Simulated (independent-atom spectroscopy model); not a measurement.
Calculated: angle-resolved photoelectron peak ratio of a uniform film on a substrate, with effective attenuation lengths from TPP-2M inelastic mean free paths (nominal band gaps) corrected for elastic scattering by the single-scattering albedo, Dirac-Hartree-Slater cross sections, magic-angle geometry in the dipole approximation. Angles are from the surface normal. Film HfN (12.74 g/cm³) on MgO (3.58 g/cm³), photon energy 5414.7 eV, peaks Hf 3d5/2 (film) and Mg 1s (substrate).

Attenuation lengths: 3.80 nm for the film peak in the film, 4.13 nm for the substrate peak in the film and 7.19 nm in the substrate.

**Question.** The model is R = R∞·[1 − exp(−d/(L_f cos θ))]/exp(−d/(L_s cos θ)), with L_f and L_s the lengths of the film and substrate peaks in the film, and R∞ = 2.265 the ratio of the two bulk signals. How thick is the film?

```csv
emission angle (°),film/substrate ratio
0,3.59
10,3.68
20,3.95
30,4.49
40,5.49
45,6.30
50,7.49
55,9.31
```

**Answer.** d = 3.8 nm. At normal emission 1 − exp(−d/L_f) = 0.632 and exp(−d/L_s) = 0.398, which gives R ≈ 3.59.
